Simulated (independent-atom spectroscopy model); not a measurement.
# X-ray reflectivity of InSb / Si

Calculated: specular X-ray reflectivity by Parratt recursion with Névot-Croce roughness and Henke factors; no beam divergence or background; θ is the grazing angle of incidence, not 2θ. Photon energy 6930.3 eV; layers from the top.

```csv
layer,density (g/cm³),thickness (nm),roughness of its top (nm)
InSb,5.69,29.6,0.28
Si,2.33,substrate,0.6
```

| θ (°) | log₁₀ R |
| --- | --- |
| 0.09 | -0.03 |
| 0.13 | -0.04 |
| 0.17 | -0.06 |
| 0.21 | -0.08 |
| 0.25 | -0.11 |
| 0.29 | -0.15 |
| 0.33 | -0.22 |
| 0.37 | -0.43 |
| 0.41 | -0.92 |
| 0.45 | -1.01 |
| 0.49 | -1.48 |
| 0.53 | -1.63 |
| 0.57 | -1.55 |
| 0.61 | -1.93 |
| 0.65 | -2.27 |
| 0.69 | -2.01 |
| 0.73 | -2.11 |
| 0.77 | -2.59 |
| 0.81 | -2.63 |
| 0.85 | -2.39 |
| 0.89 | -2.53 |
| 0.93 | -3.02 |
| 0.97 | -2.96 |
| 1.01 | -2.73 |
| 1.05 | -2.86 |
| 1.09 | -3.32 |
| 1.13 | -3.28 |
| 1.17 | -3.03 |
| 1.21 | -3.13 |
| 1.25 | -3.54 |
| 1.29 | -3.59 |
| 1.33 | -3.32 |
| 1.37 | -3.35 |
| 1.41 | -3.71 |
| 1.45 | -3.87 |
| 1.49 | -3.59 |
| 1.53 | -3.57 |
| 1.57 | -3.85 |
| 1.61 | -4.10 |
| 1.65 | -3.86 |

The reflectivity stays below one half from 0.37° on. Away from its ends the grid shows 8 minima deeper than 0.02 in log₁₀ R, and log₁₀ R is -3.9 at 1.65°.
